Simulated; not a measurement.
Task: NbN in space group P6_3/mmc (No. 194; Nb on 4f, N on 2a, N on 2d) is relaxed with PBEsol (plane waves, PAW). What lattice parameters of the conventional cell result?

Result: a = 2.958 Å, c = 11.190 Å.

Task: Give the free coordinates with the occupied sites.

Result: In one choice of origin and axes:

| atom | site | symmetry | x | y | z |
|---|---|---|---|---|---|
| Nb | 4f | 3m. | 0.3333 | 0.6667 | 0.1219 |
| N | 2a | -3m. | 0.0000 | 0.0000 | 0.0000 |
| N | 2d | -6m2 | 0.6667 | 0.3333 | 0.2500 |

Task: Is it a metal or does it have a gap at this level?

Result: No gap at this level.

The workflow started from a Materials Project entry (that database holds measured and hypothetical structures alike); the Crystallography Open Database files this formula in space group No. 194, but the cells were not matched. It is not the phase usual at ambient conditions (space group No. 225). Symmetry was held in the PBEsol relaxation; whether a distortion lowers the energy is not shown. No spin polarisation was allowed. Scalar-relativistic: spin–orbit coupling is off unless named, which matters more the heavier the elements.

Potentials: the later of the program's two PAW sets.
